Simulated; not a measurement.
K$_{2}$Te (anti-fluorite, Fm-3m) under volume change, DFT-PBEsol with PAW potentials, scaled uniformly.

| V (Å³/atom) | E − E(relaxed) (meV/atom) | P (GPa) | gap on the k-mesh (eV) |
|---|---|---|---|
| 40.185 | 18.9 | 1.66 | 2.37 |
| 41.509 | 7.9 | 1.01 | 2.30 |
| 42.834 | 1.9 | 0.46 | 2.23 |
| 44.159 | 0.0 | 0.00 | 2.16 |
| 45.484 | 1.7 | -0.39 | 2.10 |
| 46.808 | 6.4 | -0.73 | 2.04 |
| 48.133 | 13.6 | -1.01 | 1.98 |

Problem. What does a third-order Birch–Murnaghan fit give for V₀, B₀ and B′?

Solution. V₀ = 44.16 Å³/atom, B₀ = 14.3 GPa, B′ = 4.5.

Problem. How does the gap respond to pressure near equilibrium?

Solution. dE_g/d ln V ≈ -2.2 eV, so dE_g/dP = −(dE_g/d ln V)/B₀ ≈ 150 meV/GPa (for the gap sampled on this mesh).

The first step of the workflow began from a Materials Project structure, measured or hypothetical; the Crystallography Open Database files this formula in space group No. 225, but the cells were not matched. Whether it is the stable phase at ambient conditions was not checked. The PBEsol relaxation kept the symmetry of its start; its stability against distortions is not shown here. Scalar-relativistic: spin–orbit coupling is off unless named, which matters more the heavier the elements.

Potentials: the later of the program's two PAW sets.
